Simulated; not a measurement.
Crystals of one structure type (fcc (Cu type)), relaxed and computed with DFT-LDA with PAW potentials.

```csv
crystal,a (Å)
Li,4.234
Al,3.983
Ca,?
Cu,3.518
Sr,5.783
Cs,7.294
Ir,3.811
Pt,3.894
```

Problem. Fill in the missing entries.

Solution. 
- Ca, a (Å): 5.336

Not the usual ambient phase: Li, fcc (Cu type); Cs, fcc (Cu type). All cells were relaxed under the symmetry of their starts (and spin orders); stability against distortions was not tested throughout. Named crystals with no word on spin ran without spin polarisation. Spin–orbit coupling is left out wherever it is not named.

Potentials: the earlier of the program's two PAW sets. The files were generated under PBE; for other functionals the program regenerates the frozen cores, and for LDA and PBEsol the local potential too.
